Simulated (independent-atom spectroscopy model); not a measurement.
## Angle-resolved photoemission from 3.2 nm CdTe on SiC

Simulated: angle-resolved photoelectron peak ratio of a uniform film on a substrate, with effective attenuation lengths from TPP-2M inelastic mean free paths (nominal band gaps) corrected for elastic scattering by the single-scattering albedo, Dirac-Hartree-Slater cross sections, magic-angle geometry in the dipole approximation. Angles are from the surface normal. Film CdTe (5.55 g/cm³) on SiC (3.21 g/cm³), photon energy 5414.7 eV, peaks Te 2p3/2 (film) and Si 1s (substrate).

Attenuation lengths: 1.78 nm for the film peak in the film, 5.02 nm for the substrate peak in the film and 5.94 nm in the substrate.

The ratio is R = R∞·[1 − exp(−d/(L_f cos θ))]/exp(−d/(L_s cos θ)), with L_f and L_s the first two lengths and R∞ = 0.6705 the ratio of the bulk signals, which holds the third.

| emission angle (°) | film/substrate ratio |
| --- | --- |
| 0 | 1.06 |
| 10 | 1.07 |
| 20 | 1.13 |
| 30 | 1.22 |
| 40 | 1.39 |
| 45 | 1.52 |
| 50 | 1.70 |
| 55 | 1.95 |
